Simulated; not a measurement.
GaN:
```yaml
crystal:
  lattice:
    - [0.00000, 2.13408, 2.13408]
    - [2.13408, 0.00000, 2.13408]
    - [2.13408, 2.13408, 0.00000]
  atoms:
    - { symbol: Ga, position: [0.00000, 0.00000, 0.00000] }
    - { symbol: N, position: [0.50000, 0.50000, 0.50000] }
```

Relaxed with PBE.

**Question.** Give the optical modes at the zone centre with their infrared activity from DFPT, PBE (plane waves, PAW).

**Answer.** Transverse frequencies, without the LO–TO term; a row sums one degenerate level.

| ω (cm⁻¹) | degeneracy | IR ((D/Å)²/amu) | activity | symmetry |
|---|---|---|---|---|
| 210 | 3 | 78.55 | IR | T1u |

**Question.** How high does the top mode go among those that the LO–TO term moves?

**Answer.** 617 cm⁻¹ for q along x.

Space group Fm-3m (rock salt). This is a known high-pressure phase of the composition, computed here at zero pressure and temperature. The cell was relaxed with PBE under the symmetry of its start; phonons on a q-mesh show no instability.

Potentials: the later of the program's two PAW sets.
